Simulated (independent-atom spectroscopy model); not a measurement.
Monte Carlo simulation with 6000 electron tracks, free-atom Dirac elastic cross sections and the Joy-Luo stopping power; no straggling, secondaries or channelling. Densities come from database cells, mostly DFT-relaxed, and some compounds are hypothetical. Beam energy 50 keV, normal incidence.

```
     material  density (g/cm³)  backscatter coefficient  depth holding 99 % of tracks (nm)
    Rb₂TlAsI₆            4.283                     0.43                              10000
    Tb₅Mo₂O₁₂            7.744                     0.41                               5400
       Tb₅Ge₃            8.471                     0.44                               5000
Zn₃CdGa₂Ag₂S₈            4.354                     0.32                               9600
      Gd₃Zn₁₁            7.742                     0.37                               5500
      GdCuSb₂            8.328                     0.42                               5000
     LiNdTiO₄             5.08                     0.33                               8200
```

Cost: 7 timed runs behind this (inputs of 8 to 19 atoms) took 2.4 to 3.6 s of wall time each (median 2.6 s), on one thread of Intel Xeon at 2.6 GHz (Ice Lake). The hosts were shared, so the times are rough.
